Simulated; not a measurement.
Data:

SnO2:
```
SnO2
1.0
    4.76854     0.00000     0.00000
    0.00000     4.76854     0.00000
    0.00000     0.00000     3.21139
Sn O
2 4
Direct
  0.00000   0.00000   0.00000
  0.50000   0.50000   0.50000
  0.80630   0.80630   0.50000
  0.19370   0.19370   0.50000
  0.30630   0.69370   0.00000
  0.69370   0.30630   0.00000
```

This is the PBEsol-relaxed structure.

**Question.** All from PBEsol (plane waves, PAW), unless another level is named. Estimate the electron effective mass.

**Answer.** 0.17, 0.19, 0.19 mₑ (principal values).

**Question.** Next, the weight of the conduction-edge state by species (Voronoi cells)?

**Answer.** O 53 %, Sn 47 %.

**Question.** Give the valence-band maximum.

**Answer.** at Γ.

Space group P4_2/mnm (rutile). Symmetry was held in the PBEsol relaxation. Scalar-relativistic: spin–orbit coupling is off unless named, which matters more the heavier the elements.

Potentials: the earlier of the program's two PAW sets. The files were generated under PBE; for other functionals the program regenerates the frozen cores, and for LDA and PBEsol the local potential too.

Edges and masses are those of Kohn–Sham bands, whose gap is no quasiparticle gap.
